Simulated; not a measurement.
Here is an unrelaxed guess for NaCrN2.

```
Na Cr N
1.0
     4.56972    0.00000    0.00000
     0.00000    4.56972    0.00000
     0.00000    0.00000    3.18454
Na Cr N
1 1 2
Direct
  0.00000 0.00000 0.50000
  0.50000 0.50000 0.50000
  0.00000 0.50000 0.00000
  0.50000 0.00000 0.00000
```

These are results of DFT PBE, scalar-relativistic, plane waves, PAW, not measurements. Cutoff 420 eV; k points 4×4×6 on the computed 4-atom cell (Γ-centred); Gaussian smearing, width 0.10 eV; collinear spin from starting moments 0.0 3.0 0.0 0.0 μB.

Energies over the elements count from the elements' standard structures at the same level (N₂ as a molecule), with no fitted energy shifts.

Question: Estimate its pressure, forces and energy as it stands.

Answer: The pressure is -17.2 GPa (the mean over three directions, positive in compression), the largest force is 0.00 eV/Å (symmetry fixes the atoms), and the energy is +1.63 eV/atom against the elements. The shortest distance is 2.78 Å.

Question: How much does it gain on relaxing, and where does it end?

Answer: Relaxing gains about 0.66 eV/atom (the start's value is from the coarse mesh, so the gain is rough) in 14 ionic steps and ends at +0.96 eV/atom on the finer mesh. The symmetry stays P4/mmm (No. 123). The volume per atom shrinks by 42.5 %, from 16.6 to 9.6 Å³. The shortest distance goes from 2.78 Å (Cr–N and Na–N) to 2.32 Å (Cr–N and Na–N). Conventional cell: a = 3.752 Å, c = 2.716 Å. Na has 8 N at 2.32 Å, 4 Cr at 2.65 Å and 2 Na at 2.72 Å; Cr is surrounded by 8 N at 2.32 Å, 4 Na at 2.65 Å and 2 Cr at 2.72 Å; around N lie 4 Cr at 2.32 Å, 4 Na at 2.32 Å and 6 N at 2.65–2.72 Å.

The last run used collinear spin, a 12×12×18 mesh (in the run's order of axes) for its 4-atom cell and Gaussian smearing of 0.10 eV. Another magnetic order may lie lower. The relaxation can't lower the symmetry of the start. Symmetry constrained the relaxation, so the result can be a saddle point.

Wall-clock times with 4 atoms in the input, where recorded: PBE single point, 5 s; PBE cell relaxation (2 runs), 27 s to 2 min each. They ran on one thread of Intel Xeon Platinum 8581C (Emerald Rapids). Launch command: `dft run input.yaml --threads 1 --pin off --max-ram 2560MiB --backend cpu --events-out ev --progress --plain --runs-dir out`. This isn't a like-for-like benchmark. The hosts were shared with other jobs. The program was a development build.
